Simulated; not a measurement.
## Tb4S: balancing the decomposition

All numbers below come from DFT PBE, scalar-relativistic, plane waves, PAW, and for the lanthanide a 4f-in-core norm-conserving potential. Settings: cutoff 690 eV, Γ-centred meshes spaced at most about 0.3 Å⁻¹, and about 0.25 Å⁻¹ or finer for metals (2π included), Gaussian smearing. No spin polarisation.

Formation energies are uncorrected and refer to the elements' standard structures at the same level.

These are static total energies at zero pressure. In TbS Fm-3m an odd number of valence electrons (the lanthanide is held trivalent, its 4f shell in the core) allows no gap without spin; another valence of the lanthanide, a larger cell or a magnetic state could open one. The reference form of S is held partly by dispersion forces, which this level lacks.

A trial structure of Tb4S (reached from: Hg4Pt type (Im-3m); relaxed: space group Im-3m (No. 229), a = 6.600 Å) has a formation energy of -0.248 eV/atom. At its composition the lowest mixture among the elements and 4 reference phases computed alike (others may be missing) consists of these:

```tsv
phase	source	ΔE_f (eV/atom)
Tb (solid)	element	0.000
TbS (Fm-3m)	Materials Project	-2.003
```

Task: Write the balanced decomposition and find its energy per atom, per formula unit and per mole of formula units.

Result: Balancing Tb and S gives Tb4S → 3 Tb + TbS. The left side holds 5 atoms, and the products take 3/5 (Tb) and 2/5 (TbS) of them. The mixture therefore lies at 3/5 × (0.000) + 2/5 × (-2.003) = -0.801 eV/atom. The reaction energy is -0.801 − (-0.248) = -0.553 eV/atom. Times 5 atoms that is -2.765 eV per Tb4S, and times 96.485 it is -267 kJ per mole of Tb4S. Decomposition is downhill, so the trial structure is unstable against this mixture.

The lanthanide is trivalent by construction, without f bands, f moments or other valences. The reference runs of the other elements, and any phases without the lanthanide, used 420 eV, which shifts energies against them by under 10 meV/atom. The lanthanide's reference is the lowest of its hcp, dhcp and fcc cells.
